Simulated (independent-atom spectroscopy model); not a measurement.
**Angle-resolved photoemission from 0.92 nm WSe₂ on SrTiO₃**

Simulated: angle-resolved photoelectron peak ratio of a uniform film on a substrate, with effective attenuation lengths from TPP-2M inelastic mean free paths (nominal band gaps) corrected for elastic scattering by the single-scattering albedo, Dirac-Hartree-Slater cross sections, magic-angle geometry in the dipole approximation. Angles are from the surface normal. Film WSe₂ (9.18 g/cm³) on SrTiO₃ (5.12 g/cm³), photon energy 1486.7 eV, peaks W 4d5/2 (film) and O 1s (substrate).

Attenuation lengths: 1.71 nm for the film peak in the film, 1.38 nm for the substrate peak in the film and 1.58 nm in the substrate.

The ratio is R = R∞·[1 − exp(−d/(L_f cos θ))]/exp(−d/(L_s cos θ)), with L_f and L_s the first two lengths and R∞ = 1.145 the ratio of the bulk signals, which holds the third.

```
emission angle (°)  film/substrate ratio
                 0                 0.930
                10                 0.951
                20                  1.02
                30                  1.15
                40                  1.38
                45                  1.57
                50                  1.84
                55                  2.24
```
